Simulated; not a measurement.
AlN (rock salt), relaxed with r²SCAN (plane waves, PAW): a = b = c = 4.0377 Å, α = β = γ = 90.00°.

```
Quantity              Value
--------------------  -----
gap (eV)               5.52
B₀ by P(V) fit (GPa)    276
```

### Question
The same phase is relaxed and computed with HSE06 in the same code. What are the cell and these values now?

### Answer
a = b = c = 4.030 Å, α = β = γ = 90.00°.

- gap (eV): 6.14
- B₀ by P(V) fit (GPa): 280

Not the usual ambient phase: AlN, rock salt. All cells were relaxed under the symmetry of their starts (and spin orders); stability against distortions was not tested throughout.

Potentials: the later of the program's two PAW sets.

The program is a plane-wave DFT code.
